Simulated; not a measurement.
**Question.** Al3Ni2 (La2O3 or Ni2Al3 type, P-3m1) is relaxed with PBE in a plane-wave PAW code. What lattice parameters of the conventional cell result?

**Answer.** a = 4.043 Å, c = 4.906 Å.

**Question.** Give the free coordinates with the occupied sites.

**Answer.** In one choice of origin and axes:

```json
[
 {"atom": "Al", "site": "1a", "symmetry": "-3m.", "x": "0.0000", "y": "0.0000", "z": "0.0000"},
 {"atom": "Al", "site": "2d", "symmetry": "3m.", "x": "0.6667", "y": "0.3333", "z": "0.3524"},
 {"atom": "Ni", "site": "2d", "symmetry": "3m.", "x": "0.3333", "y": "0.6667", "z": "0.1466"}
]
```

The first step of the workflow began from a Materials Project structure, measured or hypothetical; the Crystallography Open Database copy checked does not list it. Its standing as an ambient phase is unchecked. The cell keeps a stress of up to 0.2 GPa. The PBE relaxation kept the symmetry of its start; of distortions, only those at the zone centre were tested. No spin polarisation was allowed. Axis ratios of metals converge slowly with the k-mesh, so a and c are less sure than the volume.

Potentials: the later of the program's two PAW sets.
